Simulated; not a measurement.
## Two-dimensional Bi2NiSe4, first-principles data

Bi2NiSe4:
```
CELL_PARAMETERS angstrom
      4.02481     0.00000     0.00000
     -2.01241     3.48559     0.00000
      0.00000     0.00000    46.00000
ATOMIC_POSITIONS crystal
  Se 0.00000 0.00000 0.60696
  Bi 0.66667 0.33333 0.42846
  Se 0.66667 0.33333 0.52659
  Bi 0.33333 0.66667 0.57154
  Se 0.33333 0.66667 0.47341
  Ni 0.00000 0.00000 0.50000
  Se 0.00000 0.00000 0.39304
```
The run is spin-polarised; directions of the spins, atom by atom: 0 0 0 0 0 ↑ 0.
The layer is periodic in x and y and isolated along z.

Method: DFT-PBE with PAW potentials. Lattice and atoms are relaxed at this level; other levels are named.

Structure:

```json
{
 "In-plane lattice": "a = 4.025 Å",
 "distance_between_the_outermost_nuclei": "9.84 Å"
}
```

Electronic structure:

```json
{
 "band_gap": "0.21 eV (indirect)",
 "valence_band_maximum": "on the K–Γ line, 50 % of the way from K",
 "conduction_band_minimum": "on the Γ–M line, 70 % of the way from Γ",
 "Ionisation potential (Kohn–Sham)": "5.09 eV",
 "Electron affinity (Kohn–Sham)": "4.88 eV",
 "Electron effective mass, in the valley on the Γ–M line, 70 % of the way from Γ": "0.48 along x, 0.98 along y (mₑ)",
 "Hole effective mass, in the valley on the K–Γ line, 50 % of the way from K": "0.33 along x, 0.73 along y (mₑ), from the band curvature in these directions; not the principal masses, whose axes lie along and across the K–Γ line, tilted from x and y"
}
```

Magnetism:

```json
{
 "magnetic_order": "ferromagnetic",
 "net_moment": "0.29 μB per atom"
}
```

Space group P-3m1 (MnBi2Te4-type). The layer was typed in or built on a layer type; whether it exists free-standing was not checked. The PBE relaxation kept the symmetry of its start; its stability against distortions is not shown here. The final state is ferromagnetic, the only order run, not a proven ground state. The cell computed holds one magnetic atom, so no antiferromagnetic order was within reach. No Hubbard U is applied. Spin–orbit coupling is left out wherever it is not named.

Potentials: the later of the program's two PAW sets.
